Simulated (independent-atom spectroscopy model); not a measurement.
Calculated for a thin film: kinematic factor at the mean atomic weight, Rutherford cross section in the laboratory frame with L'Ecuyer screening, area = atoms × cross section. Energy loss, isotope splitting and nuclear resonances are left out, resolution is ideal, and atoms about as light as the ion give no peak. Conditions: 1.5 MeV ⁴He ions, scattering angle 170°.

Problem. Which composition gives this spectrum?

| energy (keV) | relative intensity |
| --- | --- |
| 911 | 8.2 |
| 1356 | 100.0 |

In this model the signal per atom, relative to the largest, is 0.0615 for the peak at 911, 1.00 for the peak at 1356.

A. Gd₃S₄
B. GdS
C. Gd₂S₅
D. GdS₂

Solution. A. Assignments: 911 S, 1356 Gd. Intensity over signal per atom gives S 8.2/0.0615 ≈ 130, Gd 100.0/1.00 ≈ 100, in the ratio 4 : 3.
